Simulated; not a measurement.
## A trial form of ZrS

Method: DFT PBE, scalar-relativistic, plane waves, PAW. Cutoff 420 eV, Gaussian smearing, Γ-centred meshes. Cell and atoms relax first on a coarse mesh and then on a finer one. In between, the cell is made exact in the group found at 0.06 Å. In metals the finer mesh still leaves noise of several meV/atom or more. The steps can't lower the symmetry of their start. No spin polarisation in the relaxation; trial moments died out in a coarse test.

The cell of ZrS is invented: random cell by space group and Wyckoff sites (P6/mmm, No. 191). The dimensions are guesses.

```yaml
crystal:
  lattice:
    - [3.08962, 0.00000, 0.00000]
    - [-1.54481, 2.67569, 0.00000]
    - [0.00000, 0.00000, 4.75935]
  atoms:
    - { symbol: Zr, position: [0.00000, 0.00000, 0.00000] }
    - { symbol: S, position: [0.00000, 0.00000, 0.50000] }
```

Energies over the elements count from the elements' standard structures at the same level, with no fitted energy shifts.

Q: What does it relax into?

A: The symmetry stays P6/mmm (No. 191). The volume per atom grows by 31.4 %, from 19.7 to 25.8 Å³. The shortest distance goes from 2.38 Å (Zr–S) to 2.40 Å (Zr–S). The ratio c/a of the conventional cell changes by a factor of 0.88. The energy falls by about 0.20 eV/atom (the start's value is from the coarse mesh). Conventional cell: a = 3.525 Å, c = 4.802 Å. Zr has 2 S at 2.40 Å; around S lie 2 Zr at 2.40 Å.

```cif
data_structure
_symmetry_space_group_name_H-M 'P6/mmm'
_symmetry_Int_Tables_number 191
_cell_length_a 3.5251
_cell_length_b 3.5251
_cell_length_c 4.8024
_cell_angle_alpha 90.000
_cell_angle_beta 90.000
_cell_angle_gamma 120.000
_cell_volume 51.68
loop_
_atom_site_label
_atom_site_type_symbol
_atom_site_symmetry_multiplicity
_atom_site_Wyckoff_symbol
_atom_site_fract_x
_atom_site_fract_y
_atom_site_fract_z
_atom_site_occupancy
Zr1 Zr 1 a 0.00000 0.00000 0.00000 1
S1 S 1 b 0.00000 0.00000 0.50000 1
```

Q: How does it come out in energy, and is it a metal?

A: The energy over the elements is −0.22 eV/atom and the gap on the 18×18×12 mesh of the 2-atom cell is 0 eV (a metal).

The last run used Gaussian smearing of 0.10 eV. The reference form of S is held partly by dispersion forces, which this level lacks. A structure relaxed within its symmetry needn't be a true minimum. Another cell of ZrS relaxed alike, in C2/m, lies 1.27 eV/atom lower, so this cell isn't the stable form at this level.

Wall-clock times, where recorded: PBE single point (2 runs, 2 atoms), 0.93 to 3.5 s each; PBE cell relaxation (3 runs, 2 to 4 atoms), 5.8 s to 3.6 min each. They ran on one thread of Arm Neoverse V2. Launch command: `dft run input.yaml --threads 1 --pin off --max-ram 2560MiB --backend cpu --events-out ev --progress --plain --runs-dir out`. The times give a sense of scale, and aren't a controlled comparison. The hosts were shared, so the times are rough. The program was a development build.
